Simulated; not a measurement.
## ThAs in the zincblende structure

The computed numbers are results of PBEsol, scalar-relativistic (no spin polarisation) in a plane-wave PAW code at 420 eV, 8×8×8 k-mesh, Gaussian smearing of 0.05 eV; PAW files: the program's generated set soft_2.

```cif
data_structure
_symmetry_space_group_name_H-M 'F-43m'
_symmetry_Int_Tables_number 216
_cell_length_a 6.5516
_cell_length_b 6.5516
_cell_length_c 6.5516
_cell_angle_alpha 90.000
_cell_angle_beta 90.000
_cell_angle_gamma 90.000
_cell_volume 281.22
loop_
_atom_site_label
_atom_site_type_symbol
_atom_site_symmetry_multiplicity
_atom_site_Wyckoff_symbol
_atom_site_fract_x
_atom_site_fract_y
_atom_site_fract_z
_atom_site_occupancy
Th1 Th 4 a 0.00000 0.00000 0.00000 1
As1 As 4 d 0.25000 0.25000 0.75000 1
```

The start was a prototype's sites filled with these elements. The Crystallography Open Database lists the compound in space group Fm-3m (rock salt), so this is a trial structure.

The cell above was scaled in volume, its shape and atoms being fixed by the lattice's symmetry. Energies are counted from the cell above.

| V (Å³/atom) | ΔE (meV/atom) | P (GPa) |
| --- | --- | --- |
| 33.75 | 12.4 | 2.9 |
| 34.45 | 3.0 | 1.4 |
| 35.15 | 0.0 | 0.0 |
| 35.86 | 2.8 | -1.3 |
| 36.56 | ? | ? |

(1) Fill in the withheld row.

(2) What do the points give for the equilibrium volume, the bulk modulus and its pressure derivative (third-order Birch–Murnaghan)?

Answers:

(1) ΔE (meV/atom): 10.9, P (GPa): -2.4.

(2) V0 = 35.15 Å³/atom, B0 = 66 GPa, B0′ = 4.1.

B0·V0 = 66.1 GPa × 35.15 Å³ = 14.51 eV/atom sets the scale: near the minimum ΔE ≈ ½ B0 V0 x², with x = V/V0 − 1, and a pressure of 0.7 GPa squeezes the volume by about 1 %. At the ends of the curve: x = −4.0 % predicts 11.6 meV/atom and the run gives 12.4; x = +4.0 % predicts 11.6 meV/atom and the run gives 10.9. The lopsidedness is anharmonic: atoms resist being pushed together more than being pulled apart.

For elements this heavy, spin–orbit coupling would shift levels and gaps; it isn't included here. The cell is a metal with an odd number of electrons, and spin polarisation wasn't tried.

Time and hardware: 5 of the runs behind this (PBEsol single point; inputs of 2 atoms) took 1.2 to 6.5 s of wall time each (median 1.4 s), on 4 threads of Arm Neoverse V1. Launch command: `dft run input.yaml --threads 4 --pin off --max-ram 4096MiB --backend cpu --events-out ev --progress --plain --runs-dir out`. The hosts were shared, and the program was a development build.
